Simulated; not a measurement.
AlN in the 4H stacking (P6_3mc, as is the usual wurtzite phase, but a different structure), relaxed and computed with several functionals (plane waves, PAW). Much of their spread follows the volume that each gives.

```csv
functional,V (Å³/atom),B₀ by P(V) fit (GPa)
LDA,10.23,210
PBE,10.66,193
r²SCAN,10.42,210
HSE06,10.39,?
```

**Question.** Fit a straight line to ln B₀ against ln V and predict the withheld value.

**Answer.** Least squares on the 3 shown rows: ln B₀ = -2.11 × ln V + (10.267), with a scatter of 2 %. For HSE06 this gives 206. The run itself gave 212. The r²SCAN row lies above the line by a similar amount, so a line through three points is too uncertain to tell whether HSE06 departs from the trend.

Not the usual ambient phase: AlN, P6_3mc (Al on 2a, Al on 2b, N on 2a, N on 2b). All cells were relaxed under the symmetry of their starts (and spin orders); stability against distortions was not tested throughout.

Potentials: the later of the program's two PAW sets.

The program is a plane-wave DFT code.
